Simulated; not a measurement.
The start is a generated cell, LiTaO3 placed in the LiNbO3 structure type. Cell shape, volume and atoms are optimised at zero target pressure with PBE (plane waves to 420 eV, PAW, scalar-relativistic). The first steps use a coarse 5×5×5 k-mesh.

The start:
```yaml
crystal:
  lattice:
    - [2.63502, 1.52133, 4.63924]
    - [-2.63502, 1.52133, 4.63924]
    - [0.00000, -3.04265, 4.63924]
  atoms:
    - { symbol: Li, position: [0.71250, 0.71250, 0.71250] }
    - { symbol: Li, position: [0.21250, 0.21250, 0.21250] }
    - { symbol: Ta, position: [0.98720, 0.98720, 0.98720] }
    - { symbol: Ta, position: [0.48720, 0.48720, 0.48720] }
    - { symbol: O, position: [0.63737, 0.85907, 0.25357] }
    - { symbol: O, position: [0.85907, 0.25357, 0.63737] }
    - { symbol: O, position: [0.25357, 0.63737, 0.85907] }
    - { symbol: O, position: [0.75357, 0.35907, 0.13737] }
    - { symbol: O, position: [0.35907, 0.13737, 0.75357] }
    - { symbol: O, position: [0.13737, 0.75357, 0.35907] }
```

### Question
How much energy is released per atom?

### Answer
8 meV/atom.

### Question
How does the volume per atom move from start to end?

### Answer
-2.9 %, from 11.16 to 10.83 Å³/atom.

### Question
What band gap does the relaxed structure have at this level?

### Answer
3.80 eV, direct within 0.03 eV (at Γ) (no spin-orbit coupling).

The space group stays R3c (No. 161) (the run could not lower it); the end is AFLOW prototype ABC3_hR10_161_a_a_b (as in LiNbO3), with 10 atoms in the primitive cell. Final values are on a 8×8×8 k-mesh of the relaxed cell. No spin polarisation in the result.

The run could not lose the symmetry of its start; a randomly shaken copy of 10 atoms returns to this structure.

The first start was generated by placing the elements on the sites of a structure type. A measured structure of LiTaO3 has the same space group, R3c (No. 161); the sites were not compared with it.
